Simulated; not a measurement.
GaNi3C (anti-perovskite, space group No. 221) under volume change, DFT-r²SCAN with PAW potentials, scaled uniformly.

```csv
V (Å³/atom),E − E(relaxed) (meV/atom),P (GPa)
9.571,68.2,25.18
9.886,___,___
10.202,6.7,7.03
10.517,0.0,0.00
10.833,6.0,-5.95
11.148,22.8,-10.97
11.464,___,___
```

### Question
What belongs in the gaps?

### Answer

- 11.464, E − E(relaxed) (meV/atom): 48.7
- 11.464, P (GPa): -15.20
- 9.886, E − E(relaxed) (meV/atom): 28.5
- 9.886, P (GPa): 15.35

### Question
What does a third-order Birch–Murnaghan fit give for V₀, B₀ and B′?

### Answer
V₀ = 10.52 Å³/atom, B₀ = 215 GPa, B′ = 4.6.

Space group Pm-3m (anti-perovskite). The cell is a constructed one: a structure type filled with these elements; the Crystallography Open Database copy checked does not list it. Its standing as an ambient phase is unchecked. The r²SCAN relaxation kept the symmetry of its start; its stability against distortions is not shown here. The workflow began spin-polarised and lost its moments. Scalar-relativistic: spin–orbit coupling is off unless named, which matters more the heavier the elements.

Potentials: the earlier of the program's two PAW sets. The files were generated under PBE; for other functionals the program regenerates the frozen cores, and for LDA and PBEsol the local potential too.
